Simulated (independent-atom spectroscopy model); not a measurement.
Simulated: angle-resolved photoelectron peak ratio of a uniform film on a substrate, with effective attenuation lengths from TPP-2M inelastic mean free paths (nominal band gaps) corrected for elastic scattering by the single-scattering albedo, Dirac-Hartree-Slater cross sections, magic-angle geometry in the dipole approximation. Angles are from the surface normal. Film Au (18.99 g/cm³) on Si (2.33 g/cm³), photon energy 1253.6 eV, peaks Au 4f7/2 (film) and Si 2s (substrate).

Attenuation lengths: 1.06 nm for the film peak in the film, 1.01 nm for the substrate peak in the film and 2.33 nm in the substrate.

Task: The model is R = R∞·[1 − exp(−d/(L_f cos θ))]/exp(−d/(L_s cos θ)), with L_f and L_s the lengths of the film and substrate peaks in the film, and R∞ = 5.958 the ratio of the two bulk signals. How thick is the film?

| emission angle (°) | film/substrate ratio |
| --- | --- |
| 0 | 4.47 |
| 10 | 4.56 |
| 20 | 4.85 |
| 30 | 5.43 |
| 40 | 6.45 |
| 45 | 7.24 |
| 50 | 8.36 |
| 55 | 9.98 |

Result: d = 0.58 nm. At normal emission 1 − exp(−d/L_f) = 0.422 and exp(−d/L_s) = 0.563, which gives R ≈ 4.47.
